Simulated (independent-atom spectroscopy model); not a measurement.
X-ray reflectivity of Nb₂O₅ / SiC

Model calculation of the specular X-ray reflectivity by Parratt recursion with Névot-Croce roughness and Henke factors; no beam divergence or background; θ is the grazing angle of incidence, not 2θ. Photon energy 6930.3 eV; layers from the top.

| layer | density (g/cm³) | thickness (nm) | roughness of its top (nm) |
| --- | --- | --- | --- |
| Nb₂O₅ | 4.05 | 2.19 | 0.16 |
| SiC | 3.21 | substrate | 0.73 |

(θ (°), log₁₀ R): (0.100, -0.01), (0.150, -0.02), (0.200, -0.03), (0.250, -0.04), (0.300, -0.13), (0.350, -0.94), (0.400, -1.32), (0.450, -1.60), (0.500, -1.82), (0.550, -2.01), (0.600, -2.17), (0.650, -2.31), (0.700, -2.44), (0.750, -2.56), (0.800, -2.68), (0.850, -2.78), (0.900, -2.88), (0.950, -2.97), (1.000, -3.06), (1.050, -3.15), (1.100, -3.23), (1.150, -3.31), (1.200, -3.39), (1.250, -3.47), (1.300, -3.55), (1.350, -3.62), (1.400, -3.69), (1.450, -3.76), (1.500, -3.83), (1.550, -3.90), (1.600, -3.96), (1.650, -4.03), (1.700, -4.09), (1.750, -4.15), (1.800, -4.21), (1.850, -4.26), (1.900, -4.32), (1.950, -4.37), (2.000, -4.42), (2.050, -4.47)

The reflectivity stays below one half from 0.35° on. Away from its ends the grid shows no minima deeper than 0.02 in log₁₀ R, and log₁₀ R is -4.5 at 2.05°.
